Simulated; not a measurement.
A run. Input:

Input:
```yaml
crystal:
  lattice:
    - [2.7302880577, 0.0, 0.0]
    - [-1.3651440289, 2.3644988176, 0.0]
    - [0.0, 0.0, 8.7541234207]
  atoms:
    - { symbol: Tc, position: [0.0, 0.0, 0.0] }
    - { symbol: Tc, position: [0.0, 0.0, 0.5] }
    - { symbol: Tc, position: [0.3333333333, 0.6666666667, 0.25] }
    - { symbol: Tc, position: [0.6666666667, 0.3333333333, 0.75] }
kpoints:
  mp_grid: { grid: [17, 17, 5] }
  band_path:
    path:
      - [[0.0, 0.0, 0.0], [0.5, 0.0, 0.0], [0.3333333333, 0.3333333333, 0.0], [0.0, 0.0, 0.0], [0.0, 0.0, 0.5], [0.5, 0.0, 0.5], [0.3333333333, 0.3333333333, 0.5], [0.0, 0.0, 0.5]]  # Γ-M-K-Γ-A-L-H-A
      - [[0.5, 0.0, 0.5], [0.5, 0.0, 0.0]]  # L-M
      - [[0.3333333333, 0.3333333333, 0.5], [0.3333333333, 0.3333333333, 0.0]]  # H-K
    npoints: 12
hamiltonian:
  xc: r2scan
  dispersion: d4
  pseudopotentials: { kind: paw }
scf:
  n_extra_bands: 8
  convergence: { dr2_threshold: 0.0000000001 }
  occupations: { method: gaussian, width: 0.1 }
checkpoint: { write: metal.run }
output:
  forces: true
  stress: true
  eigenvalues: true
  cutoff_correction: 700 eV
  dos:
    e_range: [-15.0, 12.0]
    de: 0.05
    nscf_kmesh: { grid: [26, 26, 7] }
    projected: { site_lists: { cell: [Tc] } }
```

Output (shortened):

```
Pseudopotential: Tc, paw, valence charge 15
Functional definition: r2SCAN
Crystal: 4 atoms, lattice volume = 56.515 Å³
Basis set: ecut = 500 eV, 1387 PW (Γ), exchange–correlation on 80×80×256 points (64 copies of the dense FFT grid, shifted against one another)
Bands: 38, of which v1, the nominal top of the filled ones, is band 30 counted from 1 (29 counted from 0)
Symmetry: 24 space group operations
Space group: P63/mmc (ITA 194), of the structure as read, at distance tolerance 3.8e-5 Å
k-points: 99 of 1445
SCF iter   1: F=—  HF=-21639.739699 eV  |F-HF|=—  |Δ(HF+E_count)|=         —  Δρ=6.13e-2  dr2=1.97e0  dr2_τ=2.36e-1  ethr=3.10e-3  ⟨swp⟩=5.3  Hψ=12483  notcnv=0
preconditioner: auto → Kerker (q_TF=auto, 2.756 Å⁻¹)
SCF iter   2: F=—  HF=-21639.253761 eV  |F-HF|=—  |Δ(HF+E_count)|=   4.86e-1  Δρ=2.78e-2  dr2=3.88e-1  dr2_τ=6.45e-2  ethr=3.10e-3  ⟨swp⟩=2.6  Hψ=6987  notcnv=0  defer=158
SCF iter   3: F=—  HF=-21639.202528 eV  |F-HF|=—  |Δ(HF+E_count)|=   5.12e-2  Δρ=7.44e-3  dr2=3.45e-2  dr2_τ=8.56e-3  ethr=6.46e-4  ⟨swp⟩=2.8  Hψ=6988  notcnv=0  defer=158
SCF iter   4: F=—  HF=-21639.207914 eV  |F-HF|=—  |Δ(HF+E_count)|=   5.39e-3  Δρ=6.38e-3  dr2=4.86e-2  dr2_τ=1.15e-2  ethr=5.75e-5  ⟨swp⟩=2.1  Hψ=5016  notcnv=0  defer=158
SCF iter   5: F=—  HF=-21639.205420 eV  |F-HF|=—  |Δ(HF+E_count)|=   2.49e-3  Δρ=8.19e-4  dr2=2.85e-4  dr2_τ=5.42e-5  ethr=5.75e-5  ⟨swp⟩=1.6  Hψ=3922  notcnv=0  defer=158
SCF iter   6: F=—  HF=-21639.205424 eV  |F-HF|=—  |Δ(HF+E_count)|=   3.92e-6  Δρ=1.97e-4  dr2=2.48e-5  dr2_τ=6.33e-6  ethr=4.75e-7  ⟨swp⟩=2.2  Hψ=6490  notcnv=0  defer=158
SCF iter   7: F=—  HF=-21639.205420 eV  |F-HF|=—  |Δ(HF+E_count)|=   3.64e-6  Δρ=3.24e-5  dr2=9.71e-7  dr2_τ=1.03e-7  ethr=4.13e-8  ⟨swp⟩=2.7  Hψ=6099  notcnv=0  defer=158
SCF iter   8: F=—  HF=-21639.205422 eV  |F-HF|=—  |Δ(HF+E_count)|=   1.73e-6  Δρ=6.12e-6  dr2=2.17e-8  dr2_τ=1.30e-9  ethr=1.62e-9  ⟨swp⟩=1.2  Hψ=3935  notcnv=0  defer=158
SCF iter  10: F=-21639.205422 eV  HF=-21639.205422 eV  |F-HF|=7.28e-12  |Δ(HF+E_count)|=  4.80e-10  Δρ=2.54e-7  dr2=3.23e-11  dr2_τ=5.45e-12  ethr=1.00e-12  ⟨swp⟩=8.4  Hψ=13364  notcnv=0
SCF 1 converged in 10 iterations: F = -21639.205422 eV  dr2 = 3.23e-11
NSCF: frozen V_eff on 111 k-points
NSCF: frozen V_eff on 280 k-points
SCF converged after 10 iterations
Free energy (F): -21639.205422 eV
Harris-Foulkes:  -21639.205422 eV  (|F-HF|=7.28e-12)
Internal energy: -21639.189937 eV  (E = F + TS)
E sigma→0 (E₀):  -21639.197679 eV
Entropy (-TS):   -0.015485 eV (-3.871 meV/atom)
Estimated correction to a cutoff of 700 eV: -0.012754 eV
Fermi energy:    22.700471 eV
--- Per-component energies (eV) ---
  E_band       = -232.554794
  E_kinetic    = 2495.046166
  E_local      = -4675.770521  (includes V_loc(G=0)·N_el)
  E_nonlocal   = 1138.953391
  E_hartree    = 1261.831606
  E_xc         = -938.522725
  E_vxc        = -1329.618672  (∫ρ·V_xc dr)
  E_paw        = -13177.777019  (= ΣΔE_a)
  E_vpaw       = -474.815291  (= ΣTr[D̂ρ^β])
  E_aug_tail   = -0.000114  (compensation charges beyond the density's cutoff)
  E_vtau       = 89.987292  (kinetic-family band-sum trace: ∫τ·v_τ [+ j·A + Jᵃ·Aᵃ] dr)
  E_ewald      = -7741.171613
  E_disp       = -0.804940  (pairwise vdW)
  E_core_change = -0.974167  (= ΣΔE_core)
  E_smearing   = -0.015485  (= −TS)
  E_closure    = 0.000000  (closes the sum)
  Σ components = -21639.205422   (vs F -21639.205422, Δ=0.00e0)
  [band-id]    e_kinetic+e_local+e_nonlocal+2·e_hartree+e_vxc+e_vpaw+e_augmentation_tail+e_vtau = -232.554538   (vs E_band -232.554794, Δ=2.56e-4)
--- Forces (eV/Å), atoms counted from 1 ---
  atom   1  Tc     0.00000000     0.00000000     0.00000000
  atom   2  Tc     0.00000000     0.00000000     0.00000000
  atom   3  Tc     0.00000000     0.00000000     0.00000000
  atom   4  Tc     0.00000000     0.00000000     0.00000000
  max |Σ_I F_I| component: 5.78e-19 eV/Å
--- Stress (GPa, compression-positive) ---
        0.002184       0.000000       0.000000
        0.000000       0.002184       0.000000
        0.000000       0.000000       0.008996
  P = ⅓ Tr σ = 0.0045 GPa (0.045 kbar)
--- Band table (eV; the first three rows and the last of 99) ---
  k-point 0: bands = ["-46.3038", "-46.1887", "-46.1397", "-46.0214", "-18.2337", "-17.5602", "-17.4607", "-16.9835", "-16.9835", "-16.8864", "-16.8864", "-16.8753", "-16.8753", "-16.7766", "-16.7766", "-16.7427", "14.8627", "16.8320", "16.8714", "16.9027", …
  k-point 1: bands = ["-46.2972", "-46.2135", "-46.1146", "-46.0282", "-18.1994", "-17.7431", "-17.2736", "-16.9785", "-16.9785", "-16.9132", "-16.9132", "-16.8484", "-16.8484", "-16.7818", "-16.7818", "-16.7813", "14.9805", "16.4141", "16.8673", "17.0910", …
  k-point 2: bands = ["-46.2783", "-46.2490", "-46.0784", "-46.0480", "-18.0993", "-17.9423", "-17.0634", "-16.9641", "-16.9641", "-16.9416", "-16.9416", "-16.8925", "-16.8196", "-16.8196", "-16.7966", "-16.7966", "15.3198", "15.8322", "16.9606", "17.0674", …
  k-point 98: bands = ["-46.0098", "-46.0092", "-45.9580", "-45.9575", "-17.8959", "-17.8909", "-17.8337", "-17.7688", "-17.6300", "-17.5995", "-17.5391", "-17.4868", "-17.1695", "-17.1445", "-17.1052", "-17.0441", "17.8562", "17.8877", "18.6562", "18.7365", …
```

Cost: roughly 80 core-seconds on shared cores.

Space group P6_3/mmc (dhcp (α-La type)). The workflow started from a Materials Project entry (that database holds measured and hypothetical structures alike). Its sites differ from those of the usual phase in this space group: another stacking or structure type. The r²SCAN+D4 relaxation kept the symmetry of its start; whether a distortion lowers the energy is not shown. The run is not spin-polarised. The pairwise dispersion correction was not fitted to metals. Spin–orbit coupling is left out wherever it is not named.

Potentials: the later of the program's two PAW sets.

The program is a plane-wave DFT code.
